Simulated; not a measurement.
Given:

LaMnO3:
```xyz
10
Lattice="2.7490 1.5871 4.3962 -2.7490 1.5871 4.3962 0.0000 -3.1742 4.3962" Properties=species:S:1:pos:R:3 pbc="T T T"
La     0.0000     0.0000     9.8914
La     0.0000     0.0000     3.2971
Mn     0.0000     0.0000     6.5943
Mn     0.0000     0.0000     0.0000
O     -1.2170     1.0664     5.4952
O      1.2170    -1.0664     7.6933
O     -0.3151    -1.5871     5.4952
O      0.3151     1.5871     7.6933
O      1.5320     0.5207     5.4952
O     -1.5320    -0.5207     7.6933
```
The run is spin-polarised.

This is the PBEsol-relaxed structure.

Task: All from the unnamed program at the PBEsol level (PAW), unless another level is named. Predict the magnetic order.

Result: ferromagnetic.

Space group R-3c. The first step of the workflow began from a Materials Project structure, measured or hypothetical; the Crystallography Open Database files this formula in space group No. 167, but the cells were not matched. Its standing as an ambient phase is unchecked. The cell was relaxed with PBEsol under the symmetry of its start; whether a distortion lowers the energy is not shown. The final state is ferromagnetic, chosen from 5 collinear starts compared on coarse meshes (ties went to the first, and starts can fall back to one state), not a proven ground state. No Hubbard U is applied. Spin–orbit coupling is left out wherever it is not named.

Potentials: the later of the program's two PAW sets.
